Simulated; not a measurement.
```yaml
crystal:
  lattice:
    - [4.3688410722, 0.0, 0.0]
    - [-2.184420536, 3.7835273537, 0.0]
    - [0.0, 0.0, 4.7050539793]
  atoms:
    - { symbol: Th, position: [0.0, 0.0, 0.0] }
    - { symbol: Os, position: [0.6666666667, 0.3333333333, 0.5] }
    - { symbol: Ge, position: [0.3333333333, 0.6666666667, 0.5] }
basis:
  ecutwfc: 420
  ecutrho_ratio: 4
kpoints:
  mp_grid: { grid: [6, 6, 4] }
hamiltonian:
  xc: pbe
scf:
  occupations: { method: gaussian, width: 0.05 }
output:
  forces: true
  stress: true
  eigenvalues: true
```

**Question.** What does this input ask for?

**Answer.** It asks for a single-point calculation of ThOsGe with PBE (scalar-relativistic), a cutoff of 420 eV (density cutoff 4 times that), a Γ-centred 6×6×4 mesh and Gaussian smearing of 0.05 eV, without spin polarisation. Forces, stress and eigenvalues are wanted.

**Question.** How large is the problem?

**Answer.** 42 valence electrons, 1545 plane waves at Γ, 12 symmetry operations and 21 irreducible k-points; it took 8 SCF iterations in all.

Launched as:
```sh
dft run input.yaml --threads 2 --pin off --max-ram 3072MiB --backend cpu --events-out ev --progress --plain --runs-dir out
```

**Question.** About how long does the run take on 2 threads of Arm Neoverse N1, with other jobs on the host, and how much memory does it need?

**Answer.** About 4.5 s, with a peak of 0.35 GiB.

The start was a prototype's sites filled with these elements, not a measured cell.
